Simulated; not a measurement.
A geometry of NiCl₂ away from equilibrium: step 2 of the relaxation of a relaxed NiCl2 cell squeezed uniformly to 88 % of its volume. Method: PBEsol (plane waves to 420 eV, PAW, scalar-relativistic). Γ-centred k-mesh 8×8×8 on the run's cell (coarser than for final values), Fermi–Dirac smearing 0.05 eV. The plane waves were selected for a different cell earlier on the path.

```
CELL_PARAMETERS angstrom
      1.67823     0.96892     5.91613
     -1.67823     0.96892     5.91613
      0.00000    -1.93785     5.91613
ATOMIC_POSITIONS crystal
  Ni 0.00000 0.00000 0.00000
  Cl 0.26281 0.26281 0.26281
  Cl 0.73719 0.73719 0.73719
```
Spin-polarised start, with parallel moments on Ni.

Task: Give the Cartesian forces on all atoms (eV/Å).

Result: 
```csv
atom,Fx,Fy,Fz
Ni1,0.00,0.00,0.00
Cl2,0.00,0.00,-0.57
Cl3,0.00,0.00,0.57
```

The path ends in R-3m (No. 166). Spin state reached: ferromagnetic (net 0.67 μB/atom), from parallel starting moments; other spin orders were not run from this start. No Hubbard U is applied. Without a van der Waals term the distances between weakly bound units are poorly fixed.

The run could not lose the symmetry of its start.

Without dispersion the volume is uncertain too.
